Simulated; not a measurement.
YCo3B2:
```cif
data_B2Co3Y
_chemical_formula_sum 'Co3 Y1 B2'
_space_group_name_H-M_alt 'P 1'
_space_group_IT_number 1
_cell_length_a 5.01343
_cell_length_b 5.01343
_cell_length_c 3.00017
_cell_angle_alpha 90.000
_cell_angle_beta 90.000
_cell_angle_gamma 120.000
loop_
_space_group_symop_operation_xyz
  'x, y, z'
loop_
_atom_site_label
_atom_site_type_symbol
_atom_site_fract_x
_atom_site_fract_y
_atom_site_fract_z
_atom_site_occupancy
Co1 Co 0.50000 0.00000 0.50000 1
Co2 Co 0.50000 0.50000 0.50000 1
Co3 Co 0.00000 0.50000 0.50000 1
Y1 Y 0.00000 0.00000 0.00000 1
B1 B 0.33333 0.66667 0.00000 1
B2 B 0.66667 0.33333 0.00000 1
```

Relaxed with PBE in a plane-wave PAW code. Indices refer to the conventional cell of P6/mmm, a = b = 5.013 Å, c = 3.000 Å, α = β = 90.00°, γ = 120.00°.

### Question
Simulate the powder diffraction pattern (Mo Kα, λ = 0.71073 Å; lines above 1 %) up to 2θ = 45°.

### Answer
Simulated powder pattern, Mo Kα, λ = 0.71073 Å (kinematic, ideal powder, no thermal factors, no anomalous dispersion; the 30 strongest lines at most, above 1 %, up to 2θ = 45°):

```json
[
 {"2θ (°)": "9.39", "d (Å)": "4.342", "I/Imax (%)": "2.3", "hkl": "(1 0 -1 0)"},
 {"2θ (°)": "13.61", "d (Å)": "3.000", "I/Imax (%)": "7.0", "hkl": "(0001)"},
 {"2θ (°)": "16.30", "d (Å)": "2.507", "I/Imax (%)": "4.0", "hkl": "(1 1 -2 0)"},
 {"2θ (°)": "16.56", "d (Å)": "2.468", "I/Imax (%)": "82", "hkl": "(1 0 -1 1)"},
 {"2θ (°)": "18.84", "d (Å)": "2.171", "I/Imax (%)": "100", "hkl": "(2 0 -2 0)"},
 {"2θ (°)": "21.29", "d (Å)": "1.924", "I/Imax (%)": "54", "hkl": "(1 1 -2 1)"},
 {"2θ (°)": "23.31", "d (Å)": "1.759", "I/Imax (%)": "15", "hkl": "(2 0 -2 1)"},
 {"2θ (°)": "27.41", "d (Å)": "1.500", "I/Imax (%)": "13", "hkl": "(0002)"},
 {"2θ (°)": "28.58", "d (Å)": "1.440", "I/Imax (%)": "34", "hkl": "(2 1 -3 1)"},
 {"2θ (°)": "31.64", "d (Å)": "1.304", "I/Imax (%)": "16", "hkl": "(3 0 -3 1)"},
 {"2θ (°)": "32.05", "d (Å)": "1.287", "I/Imax (%)": "1.2", "hkl": "(1 1 -2 2)"},
 {"2θ (°)": "32.94", "d (Å)": "1.253", "I/Imax (%)": "20", "hkl": "(2 2 -4 0)"},
 {"2θ (°)": "33.47", "d (Å)": "1.234", "I/Imax (%)": "33", "hkl": "(2 0 -2 2)"},
 {"2θ (°)": "35.79", "d (Å)": "1.156", "I/Imax (%)": "1.8", "hkl": "(2 2 -4 1)"},
 {"2θ (°)": "37.08", "d (Å)": "1.118", "I/Imax (%)": "14", "hkl": "(3 1 -4 1)"},
 {"2θ (°)": "38.22", "d (Å)": "1.085", "I/Imax (%)": "10", "hkl": "(4 0 -4 0)"},
 {"2θ (°)": "40.75", "d (Å)": "1.021", "I/Imax (%)": "1.7", "hkl": "(4 0 -4 1)"},
 {"2θ (°)": "42.77", "d (Å)": "0.975", "I/Imax (%)": "4.3", "hkl": "(1 0 -1 3)"},
 {"2θ (°)": "43.37", "d (Å)": "0.962", "I/Imax (%)": "15", "hkl": "(2 2 -4 2)"},
 {"2θ (°)": "44.16", "d (Å)": "0.945", "I/Imax (%)": "7.6", "hkl": "(3 2 -5 1)"},
 {"2θ (°)": "44.99", "d (Å)": "0.929", "I/Imax (%)": "4.7", "hkl": "(1 1 -2 3)"}
]
```

The workflow started from an entry of the Crystallography Open Database (COD). Its standing as an ambient phase is unchecked. Symmetry was held in the PBE relaxation; its stability against distortions is not shown here. The workflow began spin-polarised and lost its moments.

Potentials: the later of the program's two PAW sets.
